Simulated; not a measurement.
The relaxed structure here is a generated cell of Hf: the first start was made by a random draw of sites in a space group, and the end was not matched to a known phase here, so it may be hypothetical. Known forms of Hf include space group No. 194.

The end point of a relaxation of Hf. Space group Fm-3m (No. 225), fcc (Cu type). Level of theory: PBEsol (plane waves to 420 eV, PAW, scalar-relativistic).

Space group Fm-3m (No. 225); a = b = c = 4.4184 Å, α = β = γ = 90.00°

```csv
atom,site,symmetry,x,y,z
Hf,4b,m-3m,0.5000,0.5000,0.5000
```
(The calculation used a cell of 1 atom; values per cell refer to that cell.)

```json
{
 "volume_per_atom": "21.56 Å³",
 "band_gap": "no gap (metallic)",
 "Density of states at the Fermi level": "about 1.4 states/eV/atom (0.05 eV Fermi–Dirac broadening, 18×18×18 k-mesh)",
 "shortest_distances": "Hf–Hf 3.12 Å",
 "k-mesh": "18×18×18"
}
```

Band energies at high-symmetry points (eV from the Fermi level; labels of this space group; no spin-orbit coupling), from −5 eV up to 4.0 eV:

```
point                energies
-----  ----------------------
Γ              1.38 1.38 1.38
X            -3.43 -2.28 2.73
U            -2.36 -1.50 0.92
K            -2.36 -1.50 0.92
L        -3.76 0.72 1.14 1.14
W      -1.90 -0.41 -0.41 2.55
```

No spin polarisation in the result.

The run could not lose the symmetry of its start; a randomly shaken copy of 2 atoms returns to this structure.
